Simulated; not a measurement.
LaN (rock salt, space group No. 225) at seven volumes, plane-wave PAW PBEsol, scaled uniformly. One row is withheld.

```csv
V (Å³/atom),P (GPa)
16.479,14.30
17.022,8.86
17.565,?
18.109,0.00
18.652,-3.65
19.195,-6.76
19.739,-9.47
```

Question: Fit the shown pressures and predict the withheld one.

Answer: Third-order Birch–Murnaghan: P = (3/2)B₀(x^(7/2) − x^(5/2))[1 + (3/4)(B′ − 4)(x − 1)] with x = (V₀/V)^(2/3). Least squares on the six rows gives V₀ = 18.106 Å³/atom, B₀ = 128.4 GPa, B′ = 3.60. At V = 17.565, x = 1.0204 and P = 4.11 GPa. The run itself gave 4.26 GPa.

Space group Fm-3m (rock salt). The start of the workflow was typed in or built on a structure type; the Crystallography Open Database files this formula in space group No. 225, but the cells were not matched. Whether it is the stable phase at ambient conditions was not checked. The cell was relaxed with PBEsol under the symmetry of its start. At this level the phase is dynamically unstable (imaginary phonons). Spin–orbit coupling is left out wherever it is not named.

Potentials: the earlier of the program's two PAW sets. The files were generated under PBE; for other functionals the program regenerates the frozen cores, and for LDA and PBEsol the local potential too.
